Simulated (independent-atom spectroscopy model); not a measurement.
# Ion backscattering of MgV₂O₆

Material: MgV₂O₆, density 3.633 g/cm³ (from a cell in the Crystallography Open Database). Simulated ion backscattering from a thin film (Rutherford cross sections with L'Ecuyer screening, mean atomic weights, no energy loss or resonances); ideal resolution, and atoms about as light as the ion give no peak.

Conditions: 1.5 MeV ⁴He ions, scattering angle 165°.

| energy (keV) | assignment | relative intensity | kinematic factor | cross section (b/sr) |
| --- | --- | --- | --- | --- |
| 549 | O | 32.5 | 0.3659 | 0.134 |
| 780 | Mg | 13.1 | 0.5202 | 0.325 |
| 1101 | V | 100.0 | 0.7338 | 1.24 |

Q: How do the shares of the listed intensity compare with the atomic fractions?

A: V: 68.7 % of the intensity, 22.2 % of the atoms; O: 22.3 % of the intensity, 66.7 % of the atoms; Mg: 9.0 % of the intensity, 11.1 % of the atoms. The Rutherford cross section grows roughly as Z².
